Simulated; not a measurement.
Values for one crystal, relaxed and computed with plane-wave PAW PBEsol; other levels are named.

| Property | Value |
|---|---|
| Volume per atom | 12.59 Å³ |
| Band gap | 1.62 eV (indirect) |
| Electron effective mass | 0.24, 0.49, 20 mₑ (principal values) |
| Electronic dielectric constant ε∞ (DFPT) | 6.08 (xx), 3.75 (yy), 4.18 (zz) |
| Bulk modulus (Birch–Murnaghan fit) | 1040 kbar |
| Pressure derivative B′ | 8.4 |
| Largest static χ(2) component | 27 pm/V |

Q: Pick the material that matches.
A. NbHO3, Pmm2 (Pearson symbol oP5)
B. FeBiO3, R-3 (Bi on 6c, Fe on 3a, Fe on 3b, O on 18f)
C. LiNbO3, R-3c (Li on 6a, Nb on 6b, O on 18e)
D. BaInHO2, P4/mmm (Ba on 1d, In on 1a, O on 2f, H on 1b)

A: A, NbHO3, Pmm2 (Pearson symbol oP5)

The start of the workflow was typed in or built on a structure type; neither database checked (COD, Materials Project) lists it. Whether it is the stable phase at ambient conditions was not checked. The PBEsol relaxation kept the symmetry of its start. At this level the phase is dynamically unstable (imaginary phonons). The workflow began spin-polarised and lost its moments. Scalar-relativistic: spin–orbit coupling is off unless named, which matters more the heavier the elements.

Potentials: the earlier of the program's two PAW sets. The files were generated under PBE; for other functionals the program regenerates the frozen cores, and for LDA and PBEsol the local potential too.
